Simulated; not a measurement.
W$_{2}$N:
```
W2N
1.0
    2.95760     0.00000     0.00000
    0.00000     2.95760     0.00000
    0.00000     0.00000     4.15058
W N
2 1
Direct
  0.00000   0.00000   0.00000
  0.50000   0.50000   0.50000
  0.50000   0.50000   0.00000
```

Relaxed with PBEsol. Special points in fractions of this cell's reciprocal vectors: Γ (0.000, 0.000, 0.000); X (0.000, 0.500, 0.000); M (0.500, 0.500, 0.000); Z (0.000, 0.000, 0.500); R (0.000, 0.500, 0.500); A (0.500, 0.500, 0.500).

Question: List the band energies nearest the Fermi level at these points for plane-wave PAW PBEsol with spin–orbit coupling.

Answer: In eV from the Fermi level; about four levels below and three above (degenerate sets whole), none deeper than 8.9 eV; points with the same levels are listed once.

```tsv
k	below	above
Γ	-1.59 -1.59 -0.02 -0.02	0.53 0.53 3.12 3.12
X	-3.25 -3.25 -3.21 -3.21	0.15 0.15 0.60 0.60
M	-5.49 -5.49 -4.70 -4.70	2.12 2.12 2.92 2.92
Z	-0.21 -0.21 -0.05 -0.05	0.45 0.45 2.16 2.16
R	-1.61 -1.61 -0.61 -0.61	1.56 1.56 2.34 2.34
A	-3.60 -3.60 -3.42 -3.42	0.28 0.28 0.43 0.43
```

Space group P4/mmm. A made-up cell: these elements were put on the sites of a structure type; neither database checked (COD, Materials Project) lists it. Whether it is the stable phase at ambient conditions was not checked. Symmetry was held in the PBEsol relaxation; of distortions, only those at the zone centre were tested. The run is not spin-polarised. With an odd number of electrons in the cell and no spin polarisation, the count alone makes it a metal.

Potentials: the earlier of the program's two PAW sets. The files were generated under PBE; for other functionals the program regenerates the frozen cores, and for LDA and PBEsol the local potential too.
